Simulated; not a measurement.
# Notes on LaAg

```
Ag La
1.0
     3.75207    0.00000    0.00000
     0.00000    3.75207    0.00000
     0.00000    0.00000    3.75207
Ag La
1 1
Direct
  0.00000 0.00000 0.00000
  0.50000 0.50000 0.50000
```

The numbers come from plane-wave PAW DFT: PBEsol, no spin polarisation, 420 eV, 9×9×9 Γ-centred k points, gaussian occupations (width 0.0326 eV). Nothing was relaxed.

(1) What is the formation energy?

(2) Metal or insulator?

(3) What does the stress say?

(4) What do density and ELF say about some of the short contacts?

(5) Give the Bader charges.

Origin: a known structure type with other elements, at an estimated volume, so it need not be a known compound. Caveats: f levels without a U or exact exchange are poorly placed.

## Answers

(1) -0.23 eV an atom against the elements' usual phases (free molecules for gases, crystals otherwise, with no correction for O₂ or N₂), so it is bound against them; other compounds may still compete. Relaxing would lower it.

(2) It is a metal, with about 2.2 states/eV a cell as the mean within 0.25 eV of the Fermi level, mostly La d (73 %).

(3) The pressure is 0.1 GPa (compression positive), so with the atoms held at these fractions the cell is close to zero pressure.

(4) Ag–La at 3.25 Å: least valence density 0.16 e/Å³ and ELF 0.17 there. Ag–Ag at 3.75 Å: least valence density 0.11 e/Å³ and ELF 0.34 there. La–La at 3.75 Å: least valence density 0.07 e/Å³ and ELF 0.05 there. Both are smooth PAW fields, read partly inside the augmentation spheres.

(5) Bader charges in e: La +1.19, Ag -1.19. In the mean La gives up most and Ag takes most.

Time and hardware: the run behind this (2 atoms in its input) took 10 s of wall time on one thread (processor not recorded). The program was a development build.
